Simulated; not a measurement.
Relaxed polymorphs of InAs. Method: r2SCAN (plane waves to 500 eV, PAW, scalar-relativistic). One row is withheld; estimate it from its structure type, its coordination and the trend of the others.

```csv
structure,coordination,E − E(first row) (eV/atom),V (Å³/atom),"gap (eV, no SOC)"
"F-43m, cF8, zinc blende type","As 4 (tetrahedral), In 4 (tetrahedral)",0.000,28.51,0.08
"P6₃/mmc, hP4, NiAs type","As 6 (trigonal prismatic), In 6 (octahedral)",0.29,23.29,0.00
"P6₃mc, hP8, AFLOW prototype AB_hP8_186_ab_ab (B5, as in SiC)",–,0.003,28.50,0.11
"P6₃mc, hP12, AFLOW prototype AB_hP12_186_a2b_a2b (B6, as in SiC)",–,0.003,28.50,0.10
"P6₃mc, hP4, wurtzite type","In 4 (tetrahedral), As 4 (tetrahedral)",0.007,28.50,0.13
"P6₂22, hP6",–,0.16,25.61,0.04
"R3m, hR6, AFLOW prototype AB_hR6_160_3a_3a (as in SiC)",–,0.004,28.50,0.12
"Fm-3m, cF8, rock salt type","In 6 (octahedral), As 6 (octahedral)",…,…,…
```

Complete the blanks.


- Fm-3m, cF8, rock salt type, E − E(first row) (eV/atom): 0.24
- Fm-3m, cF8, rock salt type, V (Å³/atom): 22.95
- Fm-3m, cF8, rock salt type, gap (eV, no SOC): 0.00

The withheld cell: Fm-3m (No. 225), cF8, rock salt type; a = b = c = 5.6837 Å, α = β = γ = 90.00°; In 4a (0.000, 0.000, 0.000); As 4b (0.500, 0.500, 0.500). Coordination numbers (neighbours up to the widest gap in distance over summed covalent radii, below 1.35; n+m marks a second, longer set; metal–metal contacts left out).

Each run could gain symmetry but not lose that of its start, so entries can be saddle points. From databases, or of a type measured for this composition: F-43m, cF8, zinc blende type; Fm-3m, cF8, rock salt type; the others are generated cells (placed on structure types, drawn at random, substituted or restacked) that were not matched to a known phase here. Energies are at zero temperature and pressure, without zero-point motion. No spin polarisation in the result. Gaps of cells over 8 atoms come from the SCF mesh and high-symmetry points alone.
